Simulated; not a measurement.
Consider the following.

ZrSiS:
Space group P4/nmm, origin choice 1 (No. 129); a = 3.5530 Å, b = 3.5530 Å, c = 8.1395 Å, α = 90.00°, β = 90.00°, γ = 90.00°

```
atom  site  symmetry       x       y       z
----  ----  --------  ------  ------  ------
S       2c       4mm  0.5000  0.0000  0.3781
Si      2a      -4m2  0.0000  0.0000  0.0000
Zr      2c       4mm  0.0000  0.5000  0.2692
```

This is the PBE-relaxed structure.

Problem. All from plane-wave PAW PBE, unless another level is named. Give the electronic character.

Solution. metallic (no gap).

Problem. Predict the density of states at the Fermi level.

Solution. 0.05 states/eV per atom (mean over ±0.08 eV).

Problem. Next, the formation energy from the elements (no fitted shifts)?

Solution. -1.23 eV/atom.

The workflow started from an entry of the Crystallography Open Database (COD). Its standing as an ambient phase is unchecked. The cell was relaxed with PBE under the symmetry of its start; whether a distortion lowers the energy is not shown. No spin polarisation was allowed. The references are the lowest solids computed at this level, not always the standard phases. Spin–orbit coupling is left out wherever it is not named.

Potentials: the later of the program's two PAW sets.
